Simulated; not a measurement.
Problem. Volume from PBE minus that from r²SCAN (% of the latter), each on its own relaxed cell (plane waves, PAW; no spin–orbit coupling, no Hubbard U), over 51 phases of the class «layered and molecular crystals»: what sign and size do you expect?

Solution. Mean 9.6 %, median 10.0 %, mean absolute 9.8 %; eight in ten lie between 1.3 and 16.3 %, and 94 % are above zero.

Some cases that may be named, with their rank among the 51 from the lowest: Bi2Te3, R-3m (Bi on 6c, Te on 3a, Te on 6c) 0.3 % (rank 4); Te2Mo, P6_3/mmc (Mo on 2c, Te on 4f) 3.7 % (rank 9); SnSe2, CdI2 type 9.2 % (rank 21); WSe2, P6_3/mmc (W on 2c, Se on 4f) 11.6 % (rank 36); MoS2, R3m (Mo on 3a, S on 3a, S on 3a) 14.5 % (rank 44); PtS2, CdI2 type 17.5 % (rank 48).

The phases are those computed here (of each formula those with measured values and the lowest at some level), not a balanced benchmark, and neither functional is the truth. Pairs that end in unlike spin orders or unlike minima (c/a over 6 % apart, 30 % for weakly bound crystals), magnets with 4f shells, solids of gases and phases set aside for tests are left out.

Some of the phases carry moments, in the orders computed and without U. Many are weakly bound layers, chains or molecules, and some relaxed far from the usual cell at some level.

Relaxed far from the usual cell of the phase: SnSe2, CdI2 type with PBE; WSe2, P6_3/mmc (W on 2c, Se on 4f) with PBE; MoS2, R3m (Mo on 3a, S on 3a, S on 3a) with PBE; PtS2, CdI2 type with PBE. Weakly bound layers, chains or molecules computed without a dispersion correction, so cells and soft constants are ill determined: Bi2Te3, R-3m (Bi on 6c, Te on 3a, Te on 6c) with PBE; Bi2Te3, R-3m (Bi on 6c, Te on 6c, Te on 3a) with r²SCAN; Te2Mo, P6_3/mmc (Mo on 2c, Te on 4f) with PBE; Te2Mo, P6_3/mmc (Te on 4f, Mo on 2c) with r²SCAN; SnSe2, CdI2 type with PBE; SnSe2, CdI2 type with r²SCAN; WSe2, P6_3/mmc (W on 2c, Se on 4f) with PBE; WSe2, P6_3/mmc (W on 2c, Se on 4f) with r²SCAN; MoS2, R3m (Mo on 3a, S on 3a, S on 3a) with PBE; MoS2, R3m (Mo on 3a, S on 3a, S on 3a) with r²SCAN; PtS2, CdI2 type with PBE; PtS2, CdI2 type with r²SCAN. All cells were relaxed under the symmetry of their starts (and spin orders); stability against distortions was not tested throughout. Named crystals with no word on spin ran without spin polarisation. Spin–orbit coupling is left out wherever it is not named.

Potentials: the later of the program's two PAW sets.

The program is a plane-wave DFT code.
